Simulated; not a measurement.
Surface calculation: bcc Nb (100), 5 layers

The slab is cut from the bcc crystal, the stable phase, as relaxed on PAW files (18.05 Å³/atom), with 16 Å of vacuum and a dipole correction:

```yaml
crystal:
  lattice:
    - [3.30496, 0.00000, 0.00000]
    - [0.00000, 3.30496, 0.00000]
    - [0.00000, 0.00000, 22.60990]
  atoms:
    - { symbol: Nb, position: [0.00000, 0.00000, 0.35383] }
    - { symbol: Nb, position: [0.50000, 0.50000, 0.42691] }
    - { symbol: Nb, position: [0.00000, 0.00000, 0.50000] }
    - { symbol: Nb, position: [0.50000, 0.50000, 0.57309] }
    - { symbol: Nb, position: [0.00000, 0.00000, 0.64617] }
```

All numbers are r²SCAN results (scalar-relativistic) from the program, with a Γ-centred 12×12×1 k mesh, Fermi–Dirac smearing of 0.1 eV, no spin polarisation. Methods: LAPW: all electrons, basis error target 1 meV/atom; PAW: frozen-core files, cutoff 500 eV.

The bulk energy comes from a cell in the slab's orientation on a 12×12×12 mesh. The surface energy is (E(slab) − N·E(bulk))/2A at zero smearing, the mean of both faces; thin slabs carry quantum-size effects.

The PAW files were made under PBE. The cell is 1×1, so reconstructions are forbidden, and in slabs of four or five layers the relaxations can be far larger than at a real surface. 

Question: As cut, the LAPW slab lies 3.704 eV above 5 atoms of bulk. What surface energy is that?

Answer: Over two faces of 10.92 Å² it is 169.6 meV/Å², and times 16.02 J/m² per eV/Å² that gives γ = 2.717 J/m².

```tsv
method	γ as cut (J/m²)	γ relaxed (J/m²)	Φ as cut (eV)	Φ relaxed (eV)
LAPW	2.717	2.433	?	?
```

Question: Fill in "Φ relaxed (eV)" for the row "LAPW".

Answer: 3.55.

Question: Fill in "Φ as cut (eV)" for the row "LAPW".

Answer: 3.70.

Question: How do the spacings between the planes relax?

Answer: From the bottom face up: d12 -14.5 % of 1.652 Å, d23 +1.7 % of 1.652 Å, d34 +1.7 % of 1.652 Å, d45 -14.5 % of 1.652 Å.

Question: What changes if the images along the normal are cut off in place of the dipole correction?

Answer: LAPW then gives: no gap, work function 3.55 eV; PAW: no gap, work function 3.55 eV.

Question: What changes if relativity is switched off, at the same positions?

Answer: LAPW then gives: no gap, work function 3.53 eV.

Question: A 3d core hole is made on one atom of each kind in every 1×1 cell (PAW hole dataset, neutral cell, valence without spin). What does it cost by layer?

Answer: layer 1 204.12 eV, layer 2 203.66 eV, layer 3 204.02 eV. Shifts between layers mean more than the absolute values, and a whole layer of holes screens otherwise than one hole.

Cost: 10 timed runs behind this (inputs of 2 to 5 atoms) needed 1.6 s to 4.3 min of wall time each (median 79 s), on 2 threads of Intel Xeon 6975P-C (Granite Rapids). Launch command: `dft run input.yaml --threads 2 --pin off --max-ram 4096MiB --backend cpu --events-out ev --progress --plain --runs-dir out`. The hosts were shared, and the program was a development build.
